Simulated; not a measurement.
AgRhO2:
```cif
data_Ag3O6Rh3
_chemical_formula_sum 'Ag3 Rh3 O6'
_space_group_name_H-M_alt 'R-3m :H'
_space_group_IT_number 166
_space_group_name_Hall '-R 3 2"'
_cell_length_a 3.02442
_cell_length_b 3.02442
_cell_length_c 18.34192
_cell_angle_alpha 90.000
_cell_angle_beta 90.000
_cell_angle_gamma 120.000
loop_
_atom_site_label
_atom_site_type_symbol
_atom_site_symmetry_multiplicity
_atom_site_Wyckoff_symbol
_atom_site_fract_x
_atom_site_fract_y
_atom_site_fract_z
_atom_site_occupancy
Ag1 Ag 3 a 0.00000 0.00000 0.00000 1
Rh1 Rh 3 b 0.00000 0.00000 0.50000 1
O1 O 6 c 0.00000 0.00000 0.11250 1
```
(The calculation used a cell of 4 atoms; values per cell refer to that cell.)

Relaxed with LDA.

### Question
Decompose the optical modes at the zone centre into irreducible representations, and say which are infrared and Raman allowed.

### Answer
Point group -3m: Γ_opt = A1g + 2A2u + Eg + 2Eu. Infrared: A2u, Eu. Raman: A1g, Eg.

### Question
Assign frequencies (DFPT, LDA (plane waves, PAW); without the LO–TO term).

### Answer
Eu 95, A2u 260, Eg 507, A1g 594, Eu 596, A2u 629 cm⁻¹.

The workflow started from a Materials Project entry (that database holds measured and hypothetical structures alike); the Crystallography Open Database copy checked does not list it. Its standing as an ambient phase is unchecked. The LDA relaxation kept the symmetry of its start; of distortions, only those at the zone centre were tested. The run is not spin-polarised.

Potentials: the later of the program's two PAW sets.
